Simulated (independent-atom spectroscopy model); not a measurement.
## X-ray fluorescence of K₃Pt₂O₄

Material: K₃Pt₂O₄, density 5.827 g/cm³ (from a DFT-relaxed cell). Calculated with the Sherman equation for a thick sample under monochromatic light: primary fluorescence only, ideal detector. Only a fixed set of main lines is modelled (Kα, Kβ; from Sc Lℓ, Lη, Lα, Lβ1-4,6,15, Lγ1-3; from Gd Mα and Mβ, which are rough), and Siegbahn partners within 80 eV are merged at their weighted mean. Lines under 1 keV or 0.3 % are left out.

Conditions: 20.216 keV photons, incidence 45°, take-off 45° from the surface.

| energy (keV) | assignment | relative intensity | depth (μm) |
| --- | --- | --- | --- |
| 2.050 | Pt Mα1,2 | 2.8 | 1.3 |
| 2.127 | Pt Mβ | 1.4 | 1.2 |
| 3.313 | K Kα1,2 | 0.62 | 0.95 |
| 8.266 | Pt Lℓ | 4.3 | 5.9 |
| 9.362 | Pt Lα2 | 11.2 | 7.4 |
| 9.443 | Pt Lα1 | 100.0 | 7.5 |
| 9.975 | Pt Lη | 1.9 | 8.2 |
| 10.840 | Pt Lβ6 | 1.7 | 9.4 |
| 10.854 | Pt Lβ4 | 8.5 | 9.4 |
| 11.071 | Pt Lβ1 | 83.0 | 9.7 |
| 11.235 | Pt Lβ3 | 10.5 | 9.9 |
| 11.248 | Pt Lβ2,15 | 27.2 | 9.9 |
| 12.942 | Pt Lγ1 | 12.7 | 7.6 |
| 13.273 | Pt Lγ2 | 1.8 | 8.0 |
| 13.361 | Pt Lγ3 | 1.9 | 6.6 |

The depth is the 1/e sampling depth of each line in this geometry.

No peak is listed for O: its lines are not excited, lie outside the range or fall under the cut.
